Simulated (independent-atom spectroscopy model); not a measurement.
**Angle-resolved photoemission from 0.61 nm InSb on MgO**

Simulated: angle-resolved photoelectron peak ratio of a uniform film on a substrate, with effective attenuation lengths from TPP-2M inelastic mean free paths (nominal band gaps) corrected for elastic scattering by the single-scattering albedo, Dirac-Hartree-Slater cross sections, magic-angle geometry in the dipole approximation. Angles are from the surface normal. Film InSb (5.5 g/cm³) on MgO (3.58 g/cm³), photon energy 9251.7 eV, peaks Sb 2p3/2 (film) and Mg 1s (substrate).

Attenuation lengths: 8.47 nm for the film peak in the film, 12.6 nm for the substrate peak in the film and 12.8 nm in the substrate.

The ratio is R = R∞·[1 − exp(−d/(L_f cos θ))]/exp(−d/(L_s cos θ)), with L_f and L_s the first two lengths and R∞ = 2.317 the ratio of the bulk signals, which holds the third.

| emission angle (°) | film/substrate ratio |
| --- | --- |
| 0 | 0.169 |
| 10 | 0.172 |
| 20 | 0.180 |
| 30 | 0.196 |
| 40 | 0.222 |
| 45 | 0.240 |
| 50 | 0.265 |
| 55 | 0.298 |
